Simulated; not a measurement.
**PaBr2 in the fluorite structure**

Method: PBE+U (U_eff = 3 eV on Pa 5f), scalar-relativistic; collinear spin; PAW, 420 eV, Γ-centred 4×4×4 mesh, 0.05 eV Gaussian smearing. The datasets are the program's generated set soft_2.

```
Pa Br
1.0
     0.00000    3.66328    3.66328
     3.66328    0.00000    3.66328
     3.66328    3.66328    0.00000
Pa Br
1 2
Direct
  0.00000 0.00000 0.00000
  0.25000 0.25000 0.25000
  0.75000 0.75000 0.75000
```

This is a trial structure made by placing the elements on a prototype's sites, so it needn't be the stable form.

Starting moments: Pa 2.4 μB on each such atom, all parallel.

Two runs on this cell, alike but for how the open shells were started and searched, both converged. The ends of their outputs, energies left out:

Run A:

```
Magnetization: 2.8785 μB (14.9392 up, 12.0608 down)
Absolute magnetization: 2.9559 μB (∫|ρ↑−ρ↓|, with the PAW one-centre terms)
Per-site moments (μB) at R_I (Å): [(2.26706, 1.30865), (0.01357, 1.30865), (0.01357, 1.30865)]
Entropy (-TS):   -0.017684 eV (-5.895 meV/atom)
Fermi energy:    9.598848 eV
--- Stress (GPa, compression-positive) ---
        0.813749       0.000000       0.000000
        0.000000       0.813749       0.000000
        0.000000       0.000000       0.813749
  P = ⅓ Tr σ = 0.8137 GPa (8.137 kbar)
--- Löwdin populations: 3 sites ---
  site symbol       q [e]    m [muB]
     0     Pa     12.8319     2.8918
     1     Br      7.0338    -0.0349
     2     Br      7.0338    -0.0349
--- Occupation matrices: 1 shell (run DFT+U table (all-electron-ortho-atomic); ε = 1.55e-3) ---
  Pa0 f_5F up     Tr n = 2.4568  λ = 0.011 0.011 0.011 0.030 0.798 0.798 0.798  [3× z3 0.33 (T1u 1.00) T1u(1.00) | xyz 1.00 (A2u 1.00) A2u(1.00) | 3× z(x2-y2) 0.33 (T2u 1.00) T2u(1.00)]
  Pa0 f_5F dn     Tr n = 0.0725  λ = 0.007 0.007 0.007 0.008 0.008 0.008 0.028  [3× z(x2-y2) 0.33 (T2u 1.00) T2u(1.00) | 3× z3 0.33 (T1u 1.00) T1u(1.00) | xyz 1.00 (A2u 1.00) A2u(1.00)]
```

Run B:

```
Magnetization: 2.9374 μB (14.9687 up, 12.0313 down)
Absolute magnetization: 3.0099 μB (∫|ρ↑−ρ↓|, with the PAW one-centre terms)
Per-site moments (μB) at R_I (Å): [(2.13669, 1.30865), (0.02109, 1.30865), (0.02109, 1.30865)]
Entropy (-TS):   -0.004023 eV (-1.341 meV/atom)
Fermi energy:    9.495152 eV
--- Stress (GPa, compression-positive) ---
        0.051724      -0.000123      -0.168420
       -0.000265      -0.163138      -0.000521
       -0.168331      -0.000436       0.051648
  P = ⅓ Tr σ = -0.0199 GPa (-0.199 kbar)
--- Löwdin populations: 3 sites ---
  site symbol       q [e]    m [muB]
     0     Pa     12.8765     2.9432
     1     Br      7.0161    -0.0279
     2     Br      7.0161    -0.0279
--- Occupation matrices: 1 shell (run DFT+U table (all-electron-ortho-atomic); ε = 2.00e-2, under-converged) ---
  Pa0 f_5F up     Tr n = 2.0698  λ = 0.010 0.016 0.016 0.018 0.034 0.988 0.989  [5× yz2 0.20 (T1u 0.56) T1u(0.56) | 2× z(x2-y2) 0.45 (T2u 0.90) T2u(0.90)]
  Pa0 f_5F dn     Tr n = 0.0784  λ = 0.007 0.007 0.007 0.008 0.009 0.009 0.031  [6× z3 0.17 (T2u 0.50) T2u(0.50) | xyz 1.00 (A2u 1.00) A2u(1.00)]
```

Question: Which run ended in a state above the other, and by how much?

Answer: Run A, by 272 meV/atom. The Hubbard penalty (U/2) Σ λ(1 − λ), summed over the shells' natural occupations, is 0.93 eV in it and 0.29 eV in the other, beside a total difference of 0.82 eV a cell: fractional occupations explain most of it. In the program's symmetry labels (of the site's group or the nearest higher one, in the neighbours' frame), the partly filled channel of Pa holds 2.4 in T2u in the higher state and 1.8 in T2u in the lower.

Question: How was each started, and what does that suggest?

Answer: The higher one: from atoms, symmetry kept, no search for lower states. The lower one: typed occupation matrices (random orbitals), symmetry off. That state was reached by 1 of 6 converged starts: typed occupation matrices (random orbitals), symmetry off. Convergence alone doesn't show that the lowest state was found, so several starts are run and the lowest energy is kept. Here keeping the full symmetry without a search trapped the shell.

λ are the eigenvalues of the shell's occupation matrix; the brackets give the leading real orbital and the representation of each set, with weights.

Spin–orbit coupling, which matters for such heavy elements, is left out. The typed orbital occupations weren't kept. Site moments are of spin, integrated over atomic spheres. A U this large suits insulating oxides and halides; in metallic or weakly ionic compounds it tends to overlocalise the f shell and to swell the cell, often by several per cent. Moments, order and f weight that it makes in a metal aren't predictions. The k-mesh is coarse, so small energy differences aren't converged.

Cost: 7 of the runs behind this (inputs of 3 atoms) needed 4 s to 2.9 min of wall time each (median 42 s), on 2 threads of Intel Xeon Platinum 8259CL (Skylake/Cascade Lake), where recorded. Some hosts were shared, and the program was a development build.
